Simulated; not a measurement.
Given:

NbAl3:
```xyz
4
Lattice="-1.9260 1.9260 4.3176 1.9260 -1.9260 4.3176 1.9260 1.9260 -4.3176" Properties=species:S:1:pos:R:3 pbc="T T T"
Al     0.0000     0.0000     4.3176
Al     0.0000     1.9260     2.1588
Al     1.9260     0.0000     2.1588
Nb     0.0000     0.0000     0.0000
```

This is the PBE-relaxed structure.

Problem. All from the unnamed program at the PBE level (PAW), unless another level is named. Predict the formation energy from the elements (no fitted shifts).

Solution. -0.42 eV/atom.

Problem. Give the density of states at the Fermi level.

Solution. 0.14 states/eV per atom (mean over ±0.08 eV).

Space group I4/mmm. The workflow started from a Materials Project entry (that database holds measured and hypothetical structures alike); the Crystallography Open Database copy checked does not list it. With Al and Nb taken as one species the cell has the higher symmetry I4/mmm, so it may be an ordered model of a mixed-site phase. Whether it is the stable phase at ambient conditions was not checked. The cell was relaxed with PBE under the symmetry of its start; its stability against distortions is not shown here. No spin polarisation was allowed. The references are the lowest solids computed at this level, not always the standard phases. Scalar-relativistic: spin–orbit coupling is off unless named, which matters more the heavier the elements.

Potentials: the later of the program's two PAW sets.
